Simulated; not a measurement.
WGe₂P₄:
```
CELL_PARAMETERS angstrom
      3.51704     0.00000     0.00000
     -1.75852     3.04585     0.00000
      0.00000     0.00000    45.00000
ATOMIC_POSITIONS crystal
  P  0.33333 0.66667 0.39429
  Ge 0.66667 0.33333 0.41810
  P  0.66667 0.33333 0.46928
  W  0.00000 0.00000 0.50000
  P  0.66667 0.33333 0.53072
  Ge 0.66667 0.33333 0.58190
  P  0.33333 0.66667 0.60571
```
The layer is periodic in x and y and isolated along z.

Relaxed with r²SCAN+D4.

Q: Tabulate the total density of states from plane-wave PAW r²SCAN+D4.

A: States/eV per cell of 7 atoms, means over 0.25 eV bins, energy of the bin centre from the valence-band maximum.

| E (eV) | total |
|---|---|
| -7.85 | 1.47 |
| -7.60 | 2.36 |
| -7.35 | 1.60 |
| -7.10 | 0.40 |
| -6.85 | 0.37 |
| -6.60 | 0.36 |
| -6.35 | 0.38 |
| -6.10 | 1.56 |
| -5.85 | 2.55 |
| -5.60 | 3.40 |
| -5.35 | 1.00 |
| -5.10 | 4.47 |
| -4.85 | 2.35 |
| -4.60 | 3.41 |
| -4.35 | 6.21 |
| -4.10 | 2.45 |
| -3.85 | 3.60 |
| -3.60 | 4.81 |
| -3.35 | 3.77 |
| -3.10 | 3.50 |
| -2.85 | 5.13 |
| -2.60 | 6.73 |
| -2.35 | 5.60 |
| -2.10 | 6.85 |
| -1.85 | 3.81 |
| -1.60 | 3.07 |
| -1.35 | 4.46 |
| -1.10 | 2.98 |
| -0.85 | 4.78 |
| -0.60 | 1.66 |
| -0.35 | 1.23 |
| -0.10 | 0.76 |
| 0.15 | 0.00 |
| 0.40 | 0.00 |
| 0.65 | 0.21 |
| 0.90 | 0.50 |
| 1.15 | 1.77 |
| 1.40 | 2.50 |
| 1.65 | 1.96 |
| 1.90 | 2.78 |
| 2.15 | 4.94 |
| 2.40 | 5.13 |
| 2.65 | 5.75 |
| 2.90 | 4.32 |
| 3.15 | 5.62 |
| 3.40 | 5.30 |
| 3.65 | 4.26 |
| 3.90 | 4.13 |
| 4.15 | 3.64 |
| 4.40 | 1.13 |
| 4.65 | 3.44 |
| 4.90 | 3.70 |
| 5.15 | 5.65 |

Space group P-6m2 (MA2Z4 (prismatic core, outer Z over the empty site)-type). The layer was typed in or built on a layer type; whether it exists free-standing was not checked. The r²SCAN+D4 relaxation kept the symmetry of its start; its stability against distortions is not shown here. No spin polarisation was allowed. Scalar-relativistic: spin–orbit coupling is off unless named, which matters more the heavier the elements.

Potentials: the later of the program's two PAW sets.
